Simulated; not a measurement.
## Structures of CoAu$_{2}$: which is lowest?

Plane-wave DFT with scalar-relativistic PAW potentials, cutoff 420 eV, Γ-centred meshes chosen by cell and gap, Gaussian smearing with energies taken to zero width. Every cell was relaxed (cell and atoms) in a run of its own, within the symmetry of its start. Functional: PBEsol.

Relaxed structures (starts from databases or built by putting these elements on another compound's sites):
A. Fd-3m, 6 atoms in the computed cell, a = 7.460 Å; sites (symmetry × multiplicity) Co -43m × 8, Au .-3m × 16; start: built
B. P6/mmm, 3 atoms in the computed cell, a = 4.536 Å, c = 2.648 Å; sites (symmetry × multiplicity) Co 6/mmm × 1, Au -6m2 × 2; start: built

Q: Rank them by energy. Could pressure change the order?

A:
| structure | group | E − E(lowest) (meV/atom) | V (Å³/atom) | gap on mesh (eV) |
| --- | --- | --- | --- | --- |
| B | P6/mmm | 0.0 | 15.73 | 0.00 |
| A | Fd-3m | 317 | 17.30 | 0.00 |

B is lowest, 317 meV/atom under A. The lowest is also the densest of these, so pressure wouldn't bring one of the others in at first order. Other structures may lie lower than all of these, and vibrations aren't counted.

Spin-orbit coupling is left out, which matters for the bands of heavy elements. Magnetic cells started from one order each; another order can shift an energy by tens of meV per atom.

Cost: of two timed runs behind this (PBEsol cell relaxation; inputs of 3 to 6 atoms), the shorter needed 2.8 min of wall time and the longer 3 min, on one thread of Arm Neoverse V1. Launch command: `dft run input.yaml --threads 1 --pin off --max-ram 2560MiB --backend cpu --events-out ev --progress --plain --runs-dir out`. The hosts were shared with other jobs. The program was a development build.
